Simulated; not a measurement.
One stationary structure of La, a hypothetical simple hcp cell (lanthanum's stable phase at ambient conditions is double hcp). Space group P6₃/mmc (No. 194), AFLOW prototype A_hP2_194_c (A3, as in Mg). All values below come from PBE (plane waves to 420 eV, PAW, scalar-relativistic).

```cif
data_La2
_chemical_formula_sum 'La2'
_space_group_name_H-M_alt 'P 1'
_space_group_IT_number 1
_cell_length_a 3.77039
_cell_length_b 3.77039
_cell_length_c 6.11493
_cell_angle_alpha 90.000
_cell_angle_beta 90.000
_cell_angle_gamma 120.000
loop_
_space_group_symop_operation_xyz
  'x, y, z'
loop_
_atom_site_label
_atom_site_type_symbol
_atom_site_fract_x
_atom_site_fract_y
_atom_site_fract_z
_atom_site_occupancy
La1 La 0.66667 0.33333 0.75000 1
La2 La 0.33333 0.66667 0.25000 1
```

| Property | Result |
|---|---|
| Volume per atom | 37.64 Å³ |
| Band gap | no gap (metallic) |
| Density of states at the Fermi level | about 2.1 states/eV/atom (0.05 eV Fermi–Dirac broadening, 14×14×8 k-mesh) |
| Shortest distances | La–La 3.753 Å (6 neighbours), 3.770 Å (6 neighbours) |
| k-mesh | 14×14×8 |

No spin polarisation in the result.

The run could not lose the symmetry of its start.
